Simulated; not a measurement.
The start is a generated cell, BaF2 built in the AFLOW prototype A2B_oP12_19_2a_a (as in Ag2Se). The cell and all atomic positions are relaxed at zero pressure with PBE (plane waves to 420 eV, PAW, scalar-relativistic). The first steps use a coarse 5×3×3 k-mesh.

Input geometry:
```yaml
crystal:
  lattice:
    - [4.19381, 0.00000, 0.00000]
    - [0.00000, 6.83514, 0.00000]
    - [0.00000, 0.00000, 7.51459]
  atoms:
    - { symbol: F, position: [0.28500, 0.68000, 0.56500] }
    - { symbol: F, position: [0.21500, 0.32000, 0.06500] }
    - { symbol: F, position: [0.71500, 0.18000, 0.93500] }
    - { symbol: F, position: [0.78500, 0.82000, 0.43500] }
    - { symbol: F, position: [0.75800, 0.98500, 0.69500] }
    - { symbol: F, position: [0.74200, 0.01500, 0.19500] }
    - { symbol: F, position: [0.24200, 0.48500, 0.80500] }
    - { symbol: F, position: [0.25800, 0.51500, 0.30500] }
    - { symbol: Ba, position: [0.35900, 0.76100, 0.86600] }
    - { symbol: Ba, position: [0.14100, 0.23900, 0.36600] }
    - { symbol: Ba, position: [0.64100, 0.26100, 0.63400] }
    - { symbol: Ba, position: [0.85900, 0.73900, 0.13400] }
```

### Question
What symmetry does the relaxed structure have?

### Answer
The space group goes from P2₁2₁2₁ (No. 19) to Pnma (No. 62); the end is AFLOW prototype A2B_oP12_62_2c_c (C23, as in PbCl2), with 12 atoms in the primitive cell.

### Question
How much energy is released per atom?

### Answer
About 1.8 eV/atom.

### Question
How does the volume change?

### Answer
+3.5 %, from 17.95 to 18.57 Å³/atom.

### Question
How do the shortest distances between atoms change?

### Answer
The closest pairs of elements (up to four, under 3.6 Å), start → end: Ba–F 2.00 → 2.63 Å; F–F 2.25 → 3.04 Å; Ba–Ba 2.91 → 4.06 Å.

### Question
Give the final cell and atomic positions.

### Answer

Space group Pnma (No. 62); a = 6.7914 Å, b = 4.1093 Å, c = 7.9863 Å, α = β = γ = 90.00°

```json
[
 {"atom": "F", "site": "4c", "symmetry": ".m.", "x": "0.3592", "y": "0.2500", "z": "0.4271"},
 {"atom": "F", "site": "4c", "symmetry": ".m.", "x": "0.0224", "y": "0.7500", "z": "0.3366"},
 {"atom": "Ba", "site": "4c", "symmetry": ".m.", "x": "0.2501", "y": "0.2500", "z": "0.1106"}
]
```

Final values are on a 4×7×4 k-mesh of the relaxed cell. The start holds a very short contact (Ba–F 2.00 Å). No spin polarisation in the result.

The run could not lose the symmetry of its start.

The first start was generated by placing the elements on the sites of a structure type. Materials Project lists a structure of BaF2 in the same space group, Pnma (No. 62); the sites were not compared with it, nor with measured phases. Known forms of BaF2 include space group No. 225.
